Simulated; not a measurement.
NaCuSe in space group P4/nmm (No. 129; Na on 2c, Cu on 2b, Se on 2c) at seven volumes, plane-wave PAW PBE, shape and atoms relaxed at each. One row is withheld.

```csv
V (Å³/atom),P (GPa)
17.580,4.91
18.160,2.96
18.739,1.34
19.319,0.00
19.898,?
20.478,-1.96
21.058,-2.58
```

Fit the shown pressures and predict the withheld one.

P = (3/2)B₀(x^(7/2) − x^(5/2))[1 + (3/4)(B′ − 4)(x − 1)] with x = (V₀/V)^(2/3). Least squares on the six rows gives V₀ = 19.324 Å³/atom, B₀ = 39.3 GPa, B′ = 5.97. At V = 19.898, x = 0.9807 and P = -1.05 GPa. The run itself gave -1.10 GPa.

The first step of the workflow began from a Materials Project structure, measured or hypothetical; the Crystallography Open Database files this formula in space group No. 129, but the cells were not matched. Its standing as an ambient phase is unchecked. The PBE relaxation kept the symmetry of its start; of distortions, only those at the zone centre were tested. The run is not spin-polarised.

Potentials: the later of the program's two PAW sets.
